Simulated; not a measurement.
Input file for the program:

Input:
```yaml
crystal:
  lattice:
    - [3.1481366536, 0.0, 0.0]
    - [-1.5740683268, 2.7263663166, 0.0]
    - [0.0, 0.0, 6.1889801721]
  atoms:
    - { symbol: V, position: [0.0, 0.0, 0.0] }
    - { symbol: V, position: [0.0, 0.0, 0.5] }
    - { symbol: P, position: [0.3333333333, 0.6666666667, 0.25] }
    - { symbol: P, position: [0.6666666667, 0.3333333333, 0.75] }
kpoints:
  mp_grid: { grid: [15, 15, 7] }
hamiltonian:
  xc: r2scan
  pseudopotentials: { kind: paw }
scf:
  occupations: { method: gaussian, width: 0.05 }
relax:
  f_tol: 0.01
  max_steps: 60
  cell: { stress_tol: 0.015 }
output: { eigenvalues: true }
```

Output (shortened):

```
Pseudopotential: V, paw, valence charge 13
Pseudopotential: P, paw, valence charge 5
Functional definition: r2SCAN
Crystal: 4 atoms, lattice volume = 53.120 Å³
Basis set: ecut = 500 eV, 1343 PW (Γ), exchange–correlation on 96×96×192 points (64 copies of the dense FFT grid, shifted against one another)
Bands: 22, of which v1, the nominal top of the filled ones, is band 18 counted from 1 (17 counted from 0)
Symmetry: 24 space group operations
Space group: P63/mmc (ITA 194), of the structure as read, at distance tolerance 3.8e-5 Å
k-points: 108 of 1575
SCF iter   1: F=—  HF=-7355.916133 eV  |F-HF|=—  |Δ(HF+E_count)|=         —  Δρ=1.99e-2  dr2=2.14e-1  dr2_τ=6.35e-2  ethr=1.77e-3  ⟨swp⟩=6.0  Hψ=10609  notcnv=0
preconditioner: auto → Kerker (q_TF=auto, 2.557 Å⁻¹)
SCF iter   2: F=—  HF=-7356.010035 eV  |F-HF|=—  |Δ(HF+E_count)|=   9.39e-2  Δρ=7.04e-3  dr2=2.24e-2  dr2_τ=3.63e-3  ethr=5.95e-4  ⟨swp⟩=2.9  Hψ=5204  notcnv=0
SCF iter   3: F=—  HF=-7356.008788 eV  |F-HF|=—  |Δ(HF+E_count)|=   1.25e-3  Δρ=2.51e-3  dr2=1.72e-3  dr2_τ=2.02e-4  ethr=6.22e-5  ⟨swp⟩=2.0  Hψ=3593  notcnv=0
SCF iter   4: F=—  HF=-7356.010941 eV  |F-HF|=—  |Δ(HF+E_count)|=   2.15e-3  Δρ=3.10e-4  dr2=3.07e-5  dr2_τ=1.15e-5  ethr=4.78e-6  ⟨swp⟩=3.0  Hψ=4753  notcnv=0
SCF iter   5: F=—  HF=-7356.010983 eV  |F-HF|=—  |Δ(HF+E_count)|=   4.26e-5  Δρ=1.36e-4  dr2=1.02e-5  dr2_τ=1.16e-6  ethr=8.52e-8  ⟨swp⟩=2.0  Hψ=4119  notcnv=0
SCF iter   6: F=—  HF=-7356.010994 eV  |F-HF|=—  |Δ(HF+E_count)|=   1.10e-5  Δρ=6.22e-5  dr2=2.05e-6  dr2_τ=5.79e-8  ethr=2.83e-8  ⟨swp⟩=2.0  Hψ=3459  notcnv=0
SCF iter   7: F=—  HF=-7356.010996 eV  |F-HF|=—  |Δ(HF+E_count)|=   1.35e-6  Δρ=2.30e-5  dr2=3.11e-7  dr2_τ=1.96e-8  ethr=5.71e-9  ⟨swp⟩=2.0  Hψ=3462  notcnv=0
SCF iter   8: F=-7356.010996 eV  HF=-7356.010996 eV  |F-HF|=1.07e-9  |Δ(HF+E_count)|=   2.84e-9  Δρ=4.30e-6  dr2=8.09e-9  dr2_τ=3.49e-10  ethr=2.78e-10  ⟨swp⟩=4.1  Hψ=7953  notcnv=0
SCF 1 converged in 8 iterations: F = -7356.010996 eV  dr2 = 8.09e-9
relax step   1: F+E_penalty+E_count = -7356.01099573 eV  Δ(F+E_penalty+E_count) = +0.000e0 eV  max|allowed force component| = 1.457e-16 eV/Å  Δτ_max = 0.0000 Å  P = -0.034 GPa  Ω = 53.120 Å³  (8 SCF iters, dr2 threshold 1.00e-7 eV, accepted)
Crystal: 4 atoms, lattice volume = 53.105 Å³
iter 1 solved again at ethr=1.22e-8 eV; its pass at ethr=3.10e-3 eV (dr2=4.39e-6 eV) is discarded
SCF iter   1: F=—  HF=-7356.011000 eV  |F-HF|=—  |Δ(HF+E_count)|=         —  Δρ=8.21e-5  dr2=4.15e-6  dr2_τ=8.29e-6  ethr=1.22e-8  ⟨swp⟩=2.0  Hψ=12888  notcnv=0
preconditioner: auto → Kerker (q_TF=auto, 2.557 Å⁻¹)
SCF iter   2: F=—  HF=-7356.011007 eV  |F-HF|=—  |Δ(HF+E_count)|=   6.84e-6  Δρ=4.31e-5  dr2=1.05e-6  dr2_τ=3.03e-8  ethr=1.15e-8  ⟨swp⟩=2.8  Hψ=4629  notcnv=0
SCF iter   3: F=—  HF=-7356.011007 eV  |F-HF|=—  |Δ(HF+E_count)|=   1.20e-7  Δρ=2.10e-5  dr2=3.21e-7  dr2_τ=1.13e-8  ethr=2.90e-9  ⟨swp⟩=2.1  Hψ=3189  notcnv=0
SCF iter   4: F=—  HF=-7356.011007 eV  |F-HF|=—  |Δ(HF+E_count)|=   4.76e-8  Δρ=7.96e-6  dr2=3.65e-8  dr2_τ=2.04e-9  ethr=8.91e-10  ⟨swp⟩=2.0  Hψ=3267  notcnv=0
SCF iter   5: F=-7356.011007 eV  HF=-7356.011007 eV  |F-HF|=2.49e-9  |Δ(HF+E_count)|=   3.91e-9  Δρ=3.38e-6  dr2=4.27e-9  dr2_τ=2.07e-10  ethr=2.14e-11  ⟨swp⟩=4.3  Hψ=7844  notcnv=0
SCF 2 converged in 5 iterations: F = -7356.011007 eV  dr2 = 4.27e-9
relax step   2: F+E_penalty+E_count = -7356.01100683 eV  Δ(F+E_penalty+E_count) = -1.110e-5 eV  max|allowed force component| = 9.021e-17 eV/Å  Δτ_max = 0.0000 Å  P = -0.009 GPa  Ω = 53.105 Å³  energy of the carried Pulay correction = +5.098e-6 eV  (5 SCF …
Crystal: 4 atoms, lattice volume = 53.105 Å³
iter 1 solved again at ethr=3.95e-8 eV; its pass at ethr=3.10e-3 eV (dr2=1.42e-5 eV) is discarded
SCF iter   1: F=—  HF=-7356.011002 eV  |F-HF|=—  |Δ(HF+E_count)|=         —  Δρ=3.58e-6  dr2=4.59e-9  dr2_τ=4.35e-10  ethr=3.95e-8  ⟨swp⟩=4.0  Hψ=18070  notcnv=0
preconditioner: auto → Kerker (q_TF=auto, 2.557 Å⁻¹)
SCF iter   2: F=—  HF=-7356.011001 eV  |F-HF|=—  |Δ(HF+E_count)|=   1.74e-6  Δρ=2.44e-6  dr2=2.37e-9  dr2_τ=1.26e-10  ethr=1.28e-11  ⟨swp⟩=2.7  Hψ=4403  notcnv=0
SCF iter   3: F=—  HF=-7356.011001 eV  |F-HF|=—  |Δ(HF+E_count)|=   1.97e-9  Δρ=1.65e-6  dr2=1.66e-9  dr2_τ=1.00e-10  ethr=6.57e-12  ⟨swp⟩=2.0  Hψ=3463  notcnv=0
SCF iter   4: F=—  HF=-7356.011001 eV  |F-HF|=—  |Δ(HF+E_count)|=  1.79e-10  Δρ=4.57e-7  dr2=1.18e-10  dr2_τ=1.01e-11  ethr=4.60e-12  ⟨swp⟩=2.0  Hψ=3041  notcnv=0
SCF iter   5: F=—  HF=-7356.011001 eV  |F-HF|=—  |Δ(HF+E_count)|=  4.55e-11  Δρ=1.23e-7  dr2=5.05e-12  dr2_τ=8.04e-13  ethr=1.00e-12  ⟨swp⟩=2.3  Hψ=3342  notcnv=0
SCF iter   6: F=-7356.011001 eV  HF=-7356.011001 eV  |F-HF|=9.09e-13  |Δ(HF+E_count)|=  2.73e-12  Δρ=5.05e-8  dr2=1.47e-12  dr2_τ=8.53e-14  ethr=1.00e-12  ⟨swp⟩=5.0  Hψ=9745  notcnv=0
SCF 3 converged in 6 iterations: F = -7356.011001 eV  dr2 = 1.47e-12
relax step   3: F+E_penalty+E_count = -7356.01100051 eV  Δ(F+E_penalty+E_count) = +6.324e-6 eV  max|allowed force component| = 1.110e-16 eV/Å  Δτ_max = 0.0000 Å  P = -0.009 GPa  Ω = 53.105 Å³  stress off target by 1.01e-2 GPa  SCF on the basis re-selected at …
basis re-selected at this cell: Δ(F+E_penalty+E_count) = +6.324e-6 eV, ΔP =  0.000 GPa vs the last step
the relaxation is at rest under the 24 symmetry operations that the run kept from its start: a minimum is not shown …
SCF converged after 6 iterations
Free energy (F): -7356.011001 eV
Harris-Foulkes:  -7356.011001 eV  (|F-HF|=9.09e-13)
Internal energy: -7356.008239 eV  (E = F + TS)
E sigma→0 (E₀):  -7356.009620 eV
Entropy (-TS):   -0.002761 eV (-0.690 meV/atom)
Fermi energy:    14.500901 eV
--- Per-component energies (eV) ---
  E_band       = -316.029745
  E_kinetic    = 823.029816
  E_local      = -2303.896352  (includes V_loc(G=0)·N_el)
  E_nonlocal   = -25.601203
  E_hartree    = 1046.025928
  E_xc         = -374.661231
  E_vxc        = -505.620116  (∫ρ·V_xc dr)
  E_paw        = -3395.297116  (= ΣΔE_a)
  E_vpaw       = -426.810416  (= ΣTr[D̂ρ^β])
  E_aug_tail   = 0.000368  (compensation charges beyond the density's cutoff)
  E_vtau       = 30.816234  (kinetic-family band-sum trace: ∫τ·v_τ [+ j·A + Jᵃ·Aᵃ] dr)
  E_ewald      = -3124.895202
  E_core_change = -0.713246  (= ΣΔE_core)
  E_smearing   = -0.002761  (= −TS)
  E_closure    = 0.000000  (closes the sum)
  Σ components = -7356.011001   (vs F -7356.011001, Δ=0.00e0)
  [band-id]    e_kinetic+e_local+e_nonlocal+2·e_hartree+e_vxc+e_vpaw+e_augmentation_tail+e_vtau = -316.029814   (vs E_band -316.029745, Δ=-6.88e-5)
--- Forces (eV/Å), atoms counted from 1 ---
  atom   1  V      0.00000000     0.00000000     0.00000000
  atom   2  V      0.00000000     0.00000000     0.00000000
  atom   3  P      0.00000000     0.00000000     0.00000000
  atom   4  P      0.00000000     0.00000000     0.00000000
  max |Σ_I F_I| component: 0.0 eV/Å
--- Stress (GPa, compression-positive) ---
       -0.007827       0.000000       0.000000
        0.000000      -0.007827       0.000000
        0.000000       0.000000      -0.010132
  P = ⅓ Tr σ = -0.0086 GPa (-0.086 kbar)
--- Band table (eV; the first three rows and the last of 108) ---
  k-point 0: bands = ["-52.3144", "-52.3022", "-25.1318", "-24.9847", "-24.9847", "-24.9720", "-24.9705", "-24.9705", "0.2442", "2.5043", "6.9994", "12.0371", "12.0371", "12.2224", "13.9073", "13.9977", "13.9977", "14.2236", "14.2236", "15.5347", "15.5347", "16.4864"]
  k-point 1: bands = ["-52.3138", "-52.3028", "-25.1240", "-24.9840", "-24.9840", "-24.9800", "-24.9712", "-24.9712", "0.3212", "2.3185", "7.2835", "11.8724", "12.1014", "12.1014", "13.8305", "13.8305", "14.0888", "14.2684", "14.2684", "15.3904", "15.3904", "16.3353"]
  k-point 2: bands = ["-52.3121", "-52.3045", "-25.1020", "-25.0024", "-24.9820", "-24.9820", "-24.9732", "-24.9732", "0.5474", "1.8789", "8.0124", "11.0563", "12.2911", "12.2911", "13.4386", "13.4386", "14.3987", "14.3987", "14.4714", "15.1277", "15.1277", "15.9470"]
  k-point 107: bands = ["-52.2892", "-52.2866", "-25.0979", "-25.0979", "-25.0928", "-25.0928", "-25.0325", "-25.0008", "4.1170", "4.1170", "8.9069", "8.9069", "9.3486", "9.8766", "10.5586", "10.5586", "13.9131", "13.9131", "16.2207", "16.3429", "16.4317", "16.4317"]
--- Relaxed structure (2 steps of the walk, 2 accepted, 1 SCFs on fresh bases) ---
  F+E_penalty+E_count = -7356.01100051 eV   max|allowed force component| = 1.110e-16 eV/Å   (the final SCF, on the basis selected at the relaxed cell)
  cell:  # Å, volume = 53.1055 Å³
    - [3.147239147454303, 0.0, 0.0]
    - [-1.5736195737271514, 2.725589053480305, 0.0]
    - [0.0, 0.0, 6.190831742248395]
  atoms:
    - { symbol: V, position: [0.0, 0.0, 0.0] }
    - { symbol: V, position: [0.0, 0.0, 0.5] }
    - { symbol: P, position: [0.3333333333333333, 0.6666666666666666, 0.25] }
    - { symbol: P, position: [0.6666666666666665, 0.3333333333333333, 0.75] }
```

Cost: around 50 core-seconds (rough) on shared cores.

Space group P6_3/mmc (NiAs type). The first step of the workflow began from a Materials Project structure, measured or hypothetical; the Crystallography Open Database files this formula in space group No. 194, but the cells were not matched. Whether it is the stable phase at ambient conditions was not checked. Symmetry was held in the r²SCAN relaxation; whether a distortion lowers the energy is not shown. The run is not spin-polarised.

Potentials: the later of the program's two PAW sets.

The program is a plane-wave DFT code.
